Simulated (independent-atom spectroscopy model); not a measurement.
## Microprobe k-ratios of NiWO₄

Material: NiWO₄, density 7.971 g/cm³ (from a cell in the Crystallography Open Database). k-ratios are calculated against notional pure-element standards by Monte Carlo with 8000 tracks; absorption is included, secondary fluorescence is not, and H to Be give no line. Absorption of lines under 1 keV comes from tables that are poor there, so their k-ratios are uncertain by tens of per cent; lines near an edge of the matrix are ill-defined too.

Beam 20 keV at normal incidence, take-off angle 52.5°.

| line | mass share (%) | k-ratio | k / mass fraction | escaping fraction | mean depth (nm) |
| --- | --- | --- | --- | --- | --- |
| Ni Kα | 19.1 | 0.201 | 1.05 | 0.96 | 270 |
| W Lα | 60.0 | 0.498 | 0.83 | 0.96 | 250 |
| O Kα | 20.9 | 0.0923 | 0.44 | 0.21 | 380 |

Run: 0.82 s of CPU time on 1 thread of Intel(R) Xeon(R) Processor @ 2.60GHz (shared host), peak memory 0.87 GiB. The time includes the standards where they had not yet been cached.
